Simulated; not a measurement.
Ti$_{2}$Cu:
```
CELL_PARAMETERS angstrom
     -1.43232     1.43232     5.23458
      1.43232    -1.43232     5.23458
      1.43232     1.43232    -5.23458
ATOMIC_POSITIONS crystal
  Ti 0.66128 0.66128 0.00000
  Ti 0.33872 0.33872 0.00000
  Cu 0.00000 0.00000 0.00000
```

Relaxed with LDA. Special points in fractions of this cell's reciprocal vectors: Γ (0.000, 0.000, 0.000); X (0.000, 0.000, 0.500); P (0.250, 0.250, 0.250); N (0.000, 0.500, 0.000); M (0.500, 0.500, -0.500); S (0.269, 0.731, -0.269); S0 (-0.269, 0.269, 0.269); R (-0.037, 0.037, 0.500); G (0.500, 0.500, -0.037).

Q: List the band energies nearest the Fermi level at these points for LDA (plane waves, PAW).

A: In eV from the Fermi level; about four levels below and three above (degenerate sets whole), none deeper than 8.9 eV; points with the same levels are listed once.

| k | below | above |
|---|---|---|
| Γ | -3.31 -3.08 -1.68 -0.72 | 0.34 1.41 1.41 |
| X | -2.01 -1.65 -0.87 -0.81 | 1.70 2.01 2.64 |
| P | -2.43 -1.70 -1.70 -1.66 | 0.44 0.44 2.14 |
| N | -3.19 -1.94 -1.19 -0.80 | 0.37 0.39 0.57 |
| M | -3.35 -3.35 -3.08 -1.37 -0.87 | 0.11 0.93 0.93 |
| S | -1.64 -1.52 -0.47 -0.16 | 0.34 0.73 0.89 |
| R | -1.92 -1.68 -0.99 -0.82 | 1.60 2.02 2.62 |

Space group I4/mmm (MoSi2 or CaC2 type). The workflow started from a Materials Project entry (that database holds measured and hypothetical structures alike); the Crystallography Open Database copy checked does not list it. Its standing as an ambient phase is unchecked. Symmetry was held in the LDA relaxation; whether a distortion lowers the energy is not shown. No spin polarisation was allowed.

Potentials: the later of the program's two PAW sets.
